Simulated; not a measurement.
Mo:
```cif
data_Mo2
_chemical_formula_sum 'Mo2'
_space_group_name_H-M_alt 'P63/mmc'
_space_group_IT_number 194
_space_group_name_Hall '-P 6c 2c'
_cell_length_a 2.73021
_cell_length_b 2.73021
_cell_length_c 4.83726
_cell_angle_alpha 90.000
_cell_angle_beta 90.000
_cell_angle_gamma 120.000
loop_
_atom_site_label
_atom_site_type_symbol
_atom_site_symmetry_multiplicity
_atom_site_Wyckoff_symbol
_atom_site_fract_x
_atom_site_fract_y
_atom_site_fract_z
_atom_site_occupancy
Mo1 Mo 2 c 0.33333 0.66667 0.25000 1
```

Relaxed at zero pressure with PBEsol (plane waves, PAW).

**Question.** The volume is raised by 6 % and shape and atoms relax at that volume. What pressure results, and how do the axes share the change?

**Answer.** -13.0 GPa; a 1.6 %, b 1.6 %, c 2.7 %; the energy rises by 40 meV/atom.

**Question.** Give the new structure.

**Answer.** 
Space group P6₃/mmc (No. 194); a = b = 2.7736 Å, c = 4.9682 Å, α = β = 90.00°, γ = 120.00°

```json
[
 {"atom": "Mo", "site": "2c", "symmetry": "-6m2", "x": "0.3333", "y": "0.6667", "z": "0.2500"}
]
```

The phase is kept; no other phase was compared at this pressure.

Space group P6_3/mmc (hcp (Mg type)). The start of the workflow was typed in or built on a structure type; the Crystallography Open Database copy checked does not list it. It is not the phase usual at ambient conditions (space group No. 229). The PBEsol relaxation kept the symmetry of its start; of distortions, only those at the zone centre were tested, and some modes there are weakly imaginary. No spin polarisation was allowed. Axis ratios of metals converge slowly with the k-mesh, so a and c are less sure than the volume.

Potentials: the earlier of the program's two PAW sets. The files were generated under PBE; for other functionals the program regenerates the frozen cores, and for LDA and PBEsol the local potential too.
